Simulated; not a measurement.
GaAgSe$_{2}$ (chalcopyrite)

```
CELL_PARAMETERS angstrom
     -3.02290     3.02290     5.63288
      3.02290    -3.02290     5.63288
      3.02290     3.02290    -5.63288
ATOMIC_POSITIONS crystal
  Ag 0.75000 0.25000 0.50000
  Ag 0.00000 0.00000 0.00000
  Ga 0.25000 0.75000 0.50000
  Ga 0.50000 0.50000 0.00000
  Se 0.15361 0.12500 0.52861
  Se 0.59639 0.62500 0.47139
  Se 0.37500 0.84639 0.97139
  Se 0.87500 0.40361 0.02861
```

The slice is a (1 0 -1) plane (indices of the conventional cell) through the point (0.000, 0.000, 0.000) (fractional), spanned by u = [101] and v = [121] in vectors of this cell: u (6.05 Å) and v (12.79 Å, at 90° to u). It covers one period; positions are fractions (u, v).

Method: PBE (plane waves to 420 eV, PAW, scalar-relativistic). k mesh 8×8×8. Near the nuclei the fields are pseudised (PAW); where an atom keeps semicore shells as valence, they peak there. GaAgSe2 was relaxed with its symmetry unable to fall. Relaxed GaAgSe2 has the space group of a phase filed in the COD or a table of measured cells, and wasn't matched to it further.

Q: Sketch the valence electron density on this plane as a map.

A: 
```
|998855332211000000112222336688|
|666644221111111111223333444466|
|443322111111112233444455444444|
|222211000011112233445566554433|
|111100000011223344556666554433|
|111100001111223344555555554422|
|221111222222223333444444443322|
|222233333333222222333333332222|
|333344444444332211112222222222|
|334444555544332211110011112233|
|334444555555442211000000111122|
|223344555544443322111100001122|
|112233444444444433332211000011|
|001122223344556666553322110000|
|000011223344779999774422110000|
|000011113355889999885533111100|
|001111223344779999774422111100|
|112233333344556666553322111111|
|223344555544444433332211111111|
|334455665555332222111100001122|
|334455666655332211000000001122|
|334455555544332211000000112222|
|334444444433332211111122222222|
|222233333322222222223333332222|
|221111222222223333334444443322|
|111100001111223333445555554433|
|221100000011223333445555554433|
|222211000011112233444455554433|
|443322111100111122333344444444|
|666644221100000011112233334466|
|998866332211000000001122336688|
|999966332211000000001122336699|
```
Scale: ten equal steps from -1.91 (start of '0') to 1.32 (end of '9'), in the order '0123456789'. Values: log₁₀ of the valence density in e/Å³. The map has 15 points along u (two characters each, u = 0 at the left) and 32 along v (v = 0 in the bottom row). The scale is logarithmic, as a density can span decades between atoms and voids.
